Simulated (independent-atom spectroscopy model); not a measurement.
Data sheet for KSrPO₄ from an independent-atom model

Density 3.757 g/cm³ (from a DFT-relaxed cell); formula mass 222 g/mol; mass fractions K 17.6 %, Sr 39.5 %, P 14.0 %, O 28.9 %.

**Microprobe k-ratios.** k-ratios are calculated against notional pure-element standards by Monte Carlo with 8000 tracks; absorption is included, secondary fluorescence is not, and H to Be give no line. Absorption of lines under 1 keV comes from tables that are poor there, so their k-ratios are uncertain by tens of per cent; lines near an edge of the matrix are ill-defined too.

Beam 25 keV at normal incidence, take-off angle 52.5°.

| line | mass share (%) | k-ratio | k / mass fraction | escaping fraction | mean depth (nm) |
| --- | --- | --- | --- | --- | --- |
| K Kα | 17.6 | 0.140 | 0.79 | 0.72 | 1100 |
| Sr Lα | 39.5 | 0.349 | 0.88 | 0.66 | 1200 |
| P Kα | 14.0 | 0.0748 | 0.54 | 0.45 | 1200 |
| O Kα | 28.9 | 0.0503 | 0.17 | 0.07 | 1200 |

**Electron backscattering and penetration.** Simulated by single-scattering Monte Carlo in a thick homogeneous target (6000 tracks per energy, so values carry statistical noise): Dirac partial-wave elastic cross sections of free atoms and continuous slowing down by the Joy-Luo formula, without straggling or secondary electrons. Tracks are followed down to 3 % of the beam energy or 100 eV, whichever is larger.

Beam tilt 30° from the normal.

| beam (keV) | backscatter coefficient | mean exit energy / beam energy | depth holding 99 % of tracks (nm) | median deposition depth (nm) | radius holding 90 % of exits (nm) |
| --- | --- | --- | --- | --- | --- |
| 3 | 0.28 | 0.66 | 100 | 32 | 61 |
| 20 | 0.28 | 0.66 | 2300 | 740 | 1500 |
| 50 | 0.27 | 0.67 | 11000 | 3500 | 7000 |

Cost: of two timed runs behind this (inputs of 28 atoms), the shorter took 1.2 s of wall time and the longer 2.5 s, on one thread of Intel Xeon at 2.6 GHz (Ice Lake). The hosts were shared with other jobs, which can slow a run.
